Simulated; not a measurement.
Here is the system:

GaP:
```yaml
crystal:
  lattice:
    - [3.83294, 0.00000, 0.00000]
    - [-1.91647, 3.31942, 0.00000]
    - [0.00000, 0.00000, 6.31849]
  atoms:
    - { symbol: Ga, position: [0.66667, 0.33333, 0.50006] }
    - { symbol: Ga, position: [0.33333, 0.66667, 0.00006] }
    - { symbol: P, position: [0.66667, 0.33333, 0.87394] }
    - { symbol: P, position: [0.33333, 0.66667, 0.37394] }
```

This is the PBEsol-relaxed structure. Cartesian axes are those of the cell as given.

Problem. All from DFT-PBEsol with PAW potentials, unless another level is named. Estimate the Young's modulus.

Solution. 130 GPa.

Problem. Predict the piezoelectric stress constants (proper, relaxed ions, C/m²).

Solution. e33 = -0.18.

Space group P6_3mc (wurtzite). The first step of the workflow began from a Materials Project structure, measured or hypothetical; the Crystallography Open Database copy checked does not list it. It is not the phase usual at ambient conditions (space group No. 216). The cell was relaxed with PBEsol under the symmetry of its start; whether a distortion lowers the energy is not shown. Signs of piezoelectric constants follow the polarity of the cell as given. Scalar-relativistic: spin–orbit coupling is off unless named, which matters more the heavier the elements.

Potentials: the later of the program's two PAW sets.
